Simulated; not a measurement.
YOF, in the lowest among the structures calculated here: R-3m, hexagonal axes (No. 166), hR6; a = b = 3.7742 Å, c = 18.8172 Å, α = β = 90.00°, γ = 120.00°; Y 6c (0.000, 0.000, 0.259); O 6c (0.000, 0.000, 0.378); F 6c (0.000, 0.000, 0.130). These are PBEsol (plane waves to 420 eV, PAW, scalar-relativistic) values and carry that method's errors. Element references, the lowest calculated here: Y (R-3m, not the ambient form), O (C2/m, ferromagnetic, forced by one molecule a cell; α-O2 is antiferromagnetic), F (R-3m, a generated molecular cell); gases are represented by their molecular solids.

What formation energy of this R-3m form of YOF from the elements does PBEsol give?

-3.94 eV/atom.

Static energies, no anion corrections, no zero-point energy. Values are rounded to 0.01 eV/atom. The compounds carry no spin polarisation.
